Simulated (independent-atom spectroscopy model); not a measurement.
# Ion backscattering of Lu₃Cu₄Sn₄

Material: Lu₃Cu₄Sn₄, density 9.416 g/cm³ (from a DFT-relaxed cell). Calculated for a thin film: kinematic factor at the mean atomic weight, Rutherford cross section in the laboratory frame with L'Ecuyer screening, area = atoms × cross section. Energy loss, isotope splitting and nuclear resonances are left out, resolution is ideal, and atoms about as light as the ion give no peak.

Input settings:

```yaml
task: "rbs"
elements: ["Lu", "Cu", "Sn"]
counts: [3, 4, 4]
density: 9.416   # g/cm^3
ion: "He"
ion_energy: 2.0   # MeV
scattering_angle: 170   # deg
```

Conditions: 2 MeV ⁴He ions, scattering angle 170°.

| energy (keV) | assignment | relative intensity | kinematic factor | cross section (b/sr) |
| --- | --- | --- | --- | --- |
| 1557 | Cu | 22.3 | 0.7785 | 1.09 |
| 1749 | Sn | 66.4 | 0.8747 | 3.25 |
| 1826 | Lu | 100.0 | 0.9132 | 6.53 |

Question: How do the shares of the listed intensity compare with the atomic fractions?

Answer: Lu: 53.0 % of the intensity, 27.3 % of the atoms; Sn: 35.2 % of the intensity, 36.4 % of the atoms; Cu: 11.8 % of the intensity, 36.4 % of the atoms. The Rutherford cross section grows roughly as Z².
